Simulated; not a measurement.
MnF2:
```
MnF2
1.0
    3.44159    -3.44159     0.00000
    3.44159     3.44159     0.00000
    0.00000     0.00000     3.29395
Mn F
2 4
Direct
  0.50000   0.50000   0.50000
  0.00000   0.00000   0.00000
  0.30386   0.30386   0.00000
  0.69614   0.69614   0.00000
  0.19614   0.80386   0.50000
  0.80386   0.19614   0.50000
```
The run started spin-polarised and ended antiferromagnetic, with opposite moments on the two Mn atoms.

Relaxed with r²SCAN. Special points in fractions of this cell's reciprocal vectors: Γ (0.000, 0.000, 0.000); Y (-0.500, 0.500, 0.000); C0 (-0.500, 0.500, 0.000); Σ0 (0.500, 0.500, 0.000); Z (0.000, 0.000, 0.500); A0 (0.500, 0.500, 0.500); E0 (-0.500, 0.500, 0.500); T (-0.500, 0.500, 0.500); S (0.000, 0.500, 0.000); R (0.000, 0.500, 0.500).

Task: List the band energies nearest the valence-band maximum at these points for r²SCAN in a plane-wave PAW code.

Result: In eV from the valence-band maximum; about four levels below and three above (degenerate sets whole), none deeper than 8.9 eV; points with the same levels are listed once.

```tsv
k	below	above
Γ ↑	-1.44 -1.27 -0.33 -0.05	3.00 3.93 4.50
Y ↑	-1.43 -1.20 -0.50 -0.04	3.99 4.49 4.51
Z ↑	-1.43 -1.16 -0.53 -0.24	4.24 4.27 4.39
A0 ↑	-1.47 -1.27 -0.55 -0.07	4.23 4.26 4.50
S ↑	-1.40 -1.25 -0.07 0.00	3.93 4.47 4.47
R ↑	-1.47 -1.27 -0.62 -0.02	4.22 4.26 4.49
```

Space group P4_2/mnm (rutile). Symmetry was held in the r²SCAN relaxation, as lowered by the spin order. Magnetic state: antiferromagnetic, chosen from 5 collinear starts compared on coarse meshes (ties went to the first, and starts can fall back to one state), not a proven ground state. Other orbital occupations within this spin state were not tried. No Hubbard U is applied. Point labels and valley counts follow the cell and symmetry of the run, lower than the named group.

Potentials: the later of the program's two PAW sets.
